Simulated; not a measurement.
# BaPtSb-type AcNiGe

Method: PBEsol, scalar-relativistic; collinear spin; PAW, 600 eV, Γ-centred 8×8×8 mesh, 0.05 eV Gaussian smearing; PAW files: the program's generated set soft_2.

```yaml
crystal:
  lattice:
    - [4.14503, 0.00000, 0.00000]
    - [-2.07252, 3.58970, 0.00000]
    - [0.00000, 0.00000, 4.47547]
  atoms:
    - { symbol: Ac, position: [0.00000, 0.00000, 0.00000] }
    - { symbol: Ni, position: [0.66667, 0.33333, 0.50000] }
    - { symbol: Ge, position: [0.33333, 0.66667, 0.50000] }
```

This is a trial structure made by placing the elements on a prototype's sites, so it needn't be the stable form.

Magnetic state: non-magnetic, site spin moments none.

Path: Γ–M–K–Γ–A–L–H–A | L–M | H–K, with Γ = (0.000, 0.000, 0.000), M = (0.500, 0.000, 0.000), K = (0.333, 0.333, 0.000), A = (0.000, 0.000, 0.500), L = (0.500, 0.000, 0.500), H = (0.333, 0.333, 0.500) in reciprocal vectors of the calculation's cell.

Levels between -5 and 3 eV from the Fermi level at the path's named points (both spins alike):
```tsv
point	below E_F (eV)	above E_F (eV)
Γ	-2.68 -2.68 -2.47 -1.52 -1.52 -0.01	0.39 0.57 0.57 1.99
M	-4.46 -2.39 -1.98 -1.90 -1.65 -1.56 -0.23	0.06 0.57 2.78
K	-3.35 -3.22 -2.68 -1.71 -1.69 -1.35 -1.11	0.47 0.77 2.32 2.70
A	-4.02 -2.80 -2.80 -1.63 -1.63 -1.30	1.80 1.80 2.49 2.49 2.55 2.76 2.76
L	-3.34 -2.77 -2.04 -1.56 -1.41 -1.29 -1.14 -0.66	0.97
H	-4.34 -2.00 -1.69 -1.66 -1.39 -1.31 -0.97 -0.34	0.73
```

Task: By these bands, is it a metal or an insulator, and if it has a gap, where are the band edges on this path?

Result: A metal: bands cross the Fermi level.

The calculation's cell holds 53 valence electrons, an odd number. Without magnetic order each band takes two, so one stays part-filled and the crystal must be a metal. (Only strong correlation, outside this picture, could make a Mott insulator of it.)

It ran for 23 s on 4 threads of Intel(R) Xeon(R) 6975P-C (Granite Rapids), on a shared host, peak memory 1.2 GiB.

For elements this heavy, spin–orbit coupling would shift levels and gaps; it isn't included here. The starting moments died out; a magnetic state reached from other starts isn't excluded.
